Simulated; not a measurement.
HgPd (L1₀ or tetragonal B2, space group No. 123) under volume change, PBE (plane waves, PAW), shape and atoms relaxed at each volume.

```json
[
 {"V (Å³/atom)": "16.371", "E − E(relaxed) (meV/atom)": "___", "P (GPa)": "___"},
 {"V (Å³/atom)": "16.910", "E − E(relaxed) (meV/atom)": "27.1", "P (GPa)": "8.62"},
 {"V (Å³/atom)": "17.450", "E − E(relaxed) (meV/atom)": "___", "P (GPa)": "___"},
 {"V (Å³/atom)": "17.990", "E − E(relaxed) (meV/atom)": "0.0", "P (GPa)": "0.00"},
 {"V (Å³/atom)": "18.530", "E − E(relaxed) (meV/atom)": "5.5", "P (GPa)": "-3.14"},
 {"V (Å³/atom)": "19.069", "E − E(relaxed) (meV/atom)": "20.5", "P (GPa)": "-5.67"},
 {"V (Å³/atom)": "19.609", "E − E(relaxed) (meV/atom)": "43.1", "P (GPa)": "-7.69"}
]
```

Question: Complete the blanks.

Answer: 
- 16.371, E − E(relaxed) (meV/atom): 65.6
- 16.371, P (GPa): 14.43
- 17.450, E − E(relaxed) (meV/atom): 6.3
- 17.450, P (GPa): 3.87

Question: What does a third-order Birch–Murnaghan fit give for V₀, B₀ and B′?

Answer: V₀ = 17.99 Å³/atom, B₀ = 116 GPa, B′ = 6.0.

Space group P4/mmm (L1₀ or tetragonal B2). The workflow started from an entry of the Crystallography Open Database (COD). Its standing as an ambient phase is unchecked. The PBE relaxation kept the symmetry of its start; its stability against distortions is not shown here. The run is not spin-polarised. Spin–orbit coupling is left out wherever it is not named.

Potentials: the later of the program's two PAW sets.
